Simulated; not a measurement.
CsLiZnS2 in space group I-4m2 (No. 119; Cs on 2a, Li on 2d, Zn on 2c, S on 4e) under volume change, the unnamed program at the r²SCAN level (PAW), shape and atoms relaxed at each volume.

| V (Å³/atom) | E − E(relaxed) (meV/atom) | P (GPa) | gap on the k-mesh (eV) |
|---|---|---|---|
| 21.057 | 23.3 | 3.93 | 3.31 |
| 21.752 | 9.7 | 2.39 | 3.37 |
| 22.446 | (withheld) | (withheld) | (withheld) |
| 23.140 | 0.0 | 0.00 | 3.19 |
| 23.834 | (withheld) | (withheld) | (withheld) |
| 24.528 | 7.7 | -1.68 | 2.97 |

What belongs in the gaps?


- 22.446, E − E(relaxed) (meV/atom): 2.3
- 22.446, P (GPa): 1.09
- 22.446, gap on the k-mesh (eV): 3.30
- 23.834, E − E(relaxed) (meV/atom): 2.0
- 23.834, P (GPa): -0.91
- 23.834, gap on the k-mesh (eV): 3.07

What does a third-order Birch–Murnaghan fit give for V₀, B₀ and B′?

V₀ = 23.14 Å³/atom, B₀ = 33.2 GPa, B′ = 4.8.

The workflow started from a Materials Project entry (that database holds measured and hypothetical structures alike); the Crystallography Open Database copy checked does not list it. With Li and Zn taken as one species the cell has the higher symmetry I4/mmm, so it may be an ordered model of a mixed-site phase. Whether it is the stable phase at ambient conditions was not checked. Symmetry was held in the r²SCAN relaxation; whether a distortion lowers the energy is not shown. Scalar-relativistic: spin–orbit coupling is off unless named, which matters more the heavier the elements.

Potentials: the later of the program's two PAW sets.
